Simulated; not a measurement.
The calculation used DFT PBE, scalar-relativistic, plane waves, PAW. Cutoff 420 eV, Γ-centred meshes of about 0.25 Å⁻¹ or finer for metals and 0.3 Å⁻¹ for insulators (2π included), Gaussian smearing. Collinear spin where magnetic atoms keep a moment.

A search for MnNbB3 relaxed 22 candidates briefly (structure types from databases with the species swapped and random cells on Wyckoff sites, of up to 10 atoms) and refined the best few, then tested the leader with random kicks, phonons and opposed magnetic orders.

The zero of energy is the elements' standard structures at the same level; no fitted shifts are applied.

Question: What is the best cell found for MnNbB3?

Answer: Space group Amm2 (No. 38), orthorhombic, a = 4.716 Å, b = 2.944 Å, c = 6.783 Å. Mn has 3 B at 1.97–2.05 Å, 6 B at 2.20–2.21 Å and 4 Nb at 2.86 Å; Nb has 8 B at 2.46–2.52 Å, 4 Mn at 2.86 Å and 2 Nb at 2.94 Å; around B on a site of symmetry m lie 3 B at 1.80–1.82 Å, 3 Mn at 2.20–2.21 Å and 3 Nb at 2.46–2.52 Å; B on a site of symmetry mm2 is surrounded by 4 B at 1.82 Å, 3 Mn at 1.97–2.05 Å and 2 Nb at 2.47 Å. It came from a cell built on the sites of a database cell of GaNi3As (P-6m2), after a further fall when its atoms were moved at random. Its energy over the elements is −0.22 eV/atom, and it has no gap on the mesh, with ferromagnetic moments up to 1.1 μB. Its phonons show no imaginary mode at Γ, the only point computed. With its atoms moved at random it came back.

```xyz
5
Lattice="4.7156 0.0000 0.0000 0.0000 1.4721 3.3913 0.0000 -1.4721 3.3913" Properties=species:S:1:pos:R:3 pbc="T T T"
Mn    0.0000    0.0000    2.1271
Nb    2.3578    0.0000    4.8388
B     3.8142    0.0000    0.1188
B     0.9015    0.0000    0.1188
B     0.0000    0.0000    4.0962
```

It is the lowest that this search found, not a proven ground state; larger cells weren't tried, and a mixture of other phases may lie lower. The runs of the search kept here took about 220 CPU minutes on Intel(R) Xeon(R) Processor @ 2.70GHz, a shared host. Some candidate types were left out of the draw beforehand, so a known form may be missing.
